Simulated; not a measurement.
# Energy ranking of PrMg2 structures

All numbers below come from DFT PBE, scalar-relativistic, plane waves, PAW, and for the lanthanide a 4f-in-core norm-conserving potential. Settings: cutoff 660 eV, Γ-centred meshes spaced at most about 0.3 Å⁻¹, and about 0.25 Å⁻¹ or finer for metals (2π included), Gaussian smearing. No spin polarisation.

Formation energies are uncorrected and refer to the elements' standard structures at the same level.

All energies are static (0 K, no zero-point motion). Only the structures computed here compete, so a lower one can exist. For metals, differences of a few meV/atom aren't resolved.

Invented guesses and database cells were relaxed alike, and ends that match in structure were merged. ΔE counts from the first row. Coordination counts all near atoms (those within 1.25 times the shortest distance at each site; a plus sign parts nearer from farther groups; a slash parts the counts of unlike sites). The ends were matched against large subsets of the Crystallography Open Database and the Materials Project, so a missing match doesn't prove that a structure is unreported.

```tsv
#	reached from	type and space group	atoms	Å³/atom	coordination	ΔE (meV/atom)	gap on mesh (eV)	in databases
1	a cell as deposited in COD	cubic Laves (C15), Fd-3m (No. 227)	6	27.5	Pr 16, Mg 6+6	0	0.00	COD
2	CeHg2 type (P6/mmm)	P6/mmm (No. 191)	3	27.6	Pr 14, Mg 11	9	0.00	no match
3	Tb2Tl type (P6_3/mmc)	Ni2In, P6_3/mmc (No. 194)	6	27.7	Pr 11, Mg 11/14	46	0.00	no match
4	random cell	I4/mmm (No. 139)	3	27.5	Pr 12, Mg 12	48	0.00	no match
```

The lowest: Space group Fd-3m (No. 227), cubic, a = 8.708 Å. Pr is surrounded by 12 Mg at 3.61 Å and 4 Pr at 3.77 Å; Mg has 6 Mg at 3.08 Å and 6 Pr at 3.61 Å. Its energy over the elements is −0.11 eV/atom. It is a structure that the Crystallography Open Database (COD) lists.

```cif
data_structure
_symmetry_space_group_name_H-M 'Fd-3m:1'
_symmetry_Int_Tables_number 227
_cell_length_a 8.7080
_cell_length_b 8.7080
_cell_length_c 8.7080
_cell_angle_alpha 90.000
_cell_angle_beta 90.000
_cell_angle_gamma 90.000
_cell_volume 660.33
loop_
_atom_site_label
_atom_site_type_symbol
_atom_site_symmetry_multiplicity
_atom_site_Wyckoff_symbol
_atom_site_fract_x
_atom_site_fract_y
_atom_site_fract_z
_atom_site_occupancy
Pr1 Pr 8 a 0.25000 0.25000 0.25000 1
Mg1 Mg 16 d 0.37500 0.62500 0.37500 1
```

The second: Space group P6/mmm (No. 191), hexagonal, a = 5.326 Å, c = 3.375 Å. Pr has 2 Pr at 3.37 Å and 12 Mg at 3.51 Å; Mg is surrounded by 3 Mg at 3.07 Å, 2 Mg at 3.37 Å and 6 Pr at 3.51 Å. Counting all near atoms, the first has Pr 16, Mg 6+6 and the second has Pr 14, Mg 11. Cells relaxed within their symmetry can be saddle points. Some types were kept out of the candidates beforehand, so the set may lack a known form.

The lanthanide is trivalent by construction, without f bands, f moments or other valences. The reference runs of the other elements, and any phases without the lanthanide, used 420 eV, which shifts energies against them by under 10 meV/atom. The lanthanide's reference is the lowest of its hcp, dhcp and fcc cells.
